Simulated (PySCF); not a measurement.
A molecule has these computed properties:

| Item | Result |
|---|---|
| orbital gap (HF/def2-TZVPD, PySCF; gas phase, geometry B3LYP-D3(BJ)/def2-SVP) | 10.83 eV |
| mean static polarisability (PBE/def2-TZVPD, PySCF; gas phase, geometry B3LYP-D3(BJ)/def2-SVP) | 92.0 bohr³ |
| highest occupied level (HF/def2-TZVPD, PySCF; gas phase, geometry B3LYP-D3(BJ)/def2-SVP) | -15.69 eV |
| mean static polarisability (HF/def2-TZVPD, PySCF; gas phase, geometry B3LYP-D3(BJ)/def2-SVP) | 83.5 bohr³ |
| highest occupied level (PBE/def2-TZVPD, PySCF; gas phase, geometry B3LYP-D3(BJ)/def2-SVP) | -12.16 eV |
| orbital gap (PBE/def2-TZVPD, PySCF; gas phase, geometry B3LYP-D3(BJ)/def2-SVP) | 3.44 eV |

Which substance is it?
A. I2In+ (SMILES [I][In+][I])
B. AlI2+ (SMILES [I][Al+][I])
C. CdI2 (SMILES [I][Cd][I])
D. H3ISi (SMILES [SiH3]I)

B, AlI2+ (SMILES [I][Al+][I]). The others differ: CdI2 (SMILES [I][Cd][I]) has highest occupied level -6.63 eV (PBE/def2-TZVPD, PySCF; gas phase, geometry r2SCAN-D4/def2-SVP) and highest occupied level -10.13 eV (HF/def2-TZVPD, PySCF; gas phase, geometry r2SCAN-D4/def2-SVP); H3ISi (SMILES [SiH3]I) has highest occupied level -6.60 eV (PBE/def2-TZVPD, PySCF; gas phase, geometry B3LYP-D3(BJ)/def2-TZVP) and orbital gap 4.81 eV (PBE/def2-TZVPD, PySCF; gas phase, geometry B3LYP-D3(BJ)/def2-TZVP); I2In+ (SMILES [I][In+][I]) has orbital gap 2.40 eV (PBE/def2-TZVPD, PySCF) and mean static polarisability 107 bohr³ (PBE/def2-TZVPD, PySCF).
